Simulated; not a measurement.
An input:

Input:
```yaml
crystal:
  lattice:
    - [1.6195264561, -6.379826547, 0.0]
    - [1.6195264561, 6.379826547, 0.0]
    - [0.0, 0.0, 3.394723667]
  atoms:
    - { symbol: Ta, position: [0.6807459219, 0.3192540781, 0.25] }
    - { symbol: Mo, position: [0.9272350776, 0.0727649224, 0.25] }
    - { symbol: Ta, position: [0.3192540781, 0.6807459219, 0.75] }
    - { symbol: Mo, position: [0.0727649224, 0.9272350776, 0.75] }
kpoints:
  mp_grid: { grid: [13, 13, 12] }
hamiltonian:
  xc: r2scan
  pseudopotentials: { paw: { folder: ./paw }, kind: paw }
scf:
  occupations: { method: gaussian, width: 0.1 }
relax:
  f_tol: 0.002
  max_steps: 60
  cell: { stress_tol: 0.015 }
output: { eigenvalues: true }
```

Task: How many symmetry operations and irreducible k-points will the run report?

Result: 8 operations, 343 of 2028 k-points.

Task: With a cutoff of 500 eV, how many plane waves at Γ?

Result: 1783.

It took very roughly 10 core-minutes on shared server cores.

Space group Cmcm. The start of the workflow was typed in or built on a structure type; neither database checked (COD, Materials Project) lists it. Its standing as an ambient phase is unchecked. Symmetry was held in the r²SCAN relaxation; its stability against distortions is not shown here. No spin polarisation was allowed. Its formation energy is positive at this level, so the cell may be metastable or incomplete. Spin–orbit coupling is left out wherever it is not named.

Potentials: the earlier of the program's two PAW sets. The files were generated under PBE; for other functionals the program regenerates the frozen cores, and for LDA and PBEsol the local potential too.

The program is a plane-wave DFT code.
